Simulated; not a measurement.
Fe₂O₃:
```
CELL_PARAMETERS angstrom
      2.54841     1.47132     4.59249
     -2.54841     1.47132     4.59249
      0.00000    -2.94265     4.59249
ATOMIC_POSITIONS crystal
  Fe 0.35511 0.35511 0.35511
  Fe 0.14489 0.14489 0.14489
  Fe 0.64489 0.64489 0.64489
  Fe 0.85511 0.85511 0.85511
  O  0.55536 0.94464 0.25000
  O  0.25000 0.55536 0.94464
  O  0.94464 0.25000 0.55536
  O  0.44464 0.05536 0.75000
  O  0.75000 0.44464 0.05536
  O  0.05536 0.75000 0.44464
```
Starting moments (μB, in the order of the atoms Fe Fe Fe Fe O O O O O O): 4.1 4.1 4.1 4.1 0.6 0.6 0.6 0.6 0.6 0.6.

Relaxed with r²SCAN. Special points in fractions of this cell's reciprocal vectors: Γ (0.000, 0.000, 0.000); T (0.500, 0.500, 0.500); H2 (0.765, 0.235, 0.500); H0 (0.500, -0.235, 0.235); L (0.500, 0.000, 0.000); S0 (0.368, -0.368, 0.000); S2 (0.632, 0.000, 0.368); F (0.500, 0.000, 0.500).

Task: List the band energies nearest the valence-band maximum at these points for the unnamed program at the r²SCAN level (PAW).

Result: In eV from the valence-band maximum; about four levels below and three above (degenerate sets whole), none deeper than 8.9 eV; … stands for higher levels left out; points with the same levels are listed once.

| k | below | above |
|---|---|---|
| Γ ↑ | -0.56 -0.56 0.00 0.00 | 4.05 8.13 … |
| T ↑ | -0.46 -0.46 -0.46 -0.46 | 6.71 6.71 … |
| H2 ↑ | -0.64 -0.64 -0.35 -0.35 | 8.23 8.23 … |
| L ↑ | -1.02 -1.02 -0.53 -0.53 | 7.39 7.39 … |
| S0 ↑ | -0.90 -0.52 -0.37 -0.27 | 8.01 8.11 … |
| F ↑ | -0.81 -0.39 -0.32 -0.28 | 7.87 8.09 … |
| Γ ↓ | -2.52 -2.52 -1.66 -1.66 -1.51 | 0.65 0.73 0.73 |
| T ↓ | -2.22 -2.22 -2.22 -2.22 | 0.99 0.99 0.99 0.99 |
| H2 ↓ | -2.44 -2.44 -1.89 -1.89 | 0.53 0.53 0.94 0.94 |
| L ↓ | -2.57 -2.57 -1.67 -1.67 | 0.50 0.50 1.18 1.18 |
| S0 ↓ | -2.59 -2.19 -2.10 -1.70 | 0.42 0.52 0.95 |
| F ↓ | -2.52 -2.52 -2.48 -2.24 -1.80 | 0.59 0.62 0.78 |

Space group R-3c (corundum). Symmetry was held in the r²SCAN relaxation. The final state is ferromagnetic. Both collinear starts, each with all Fe moments parallel, ended in this state; antiferromagnetic order among the Fe atoms, the textbook order, was not tried, so these are not the levels of the ground state. The program gave a warning on the electronic state, which may not be the lowest. No Hubbard U is applied.

Potentials: the later of the program's two PAW sets.
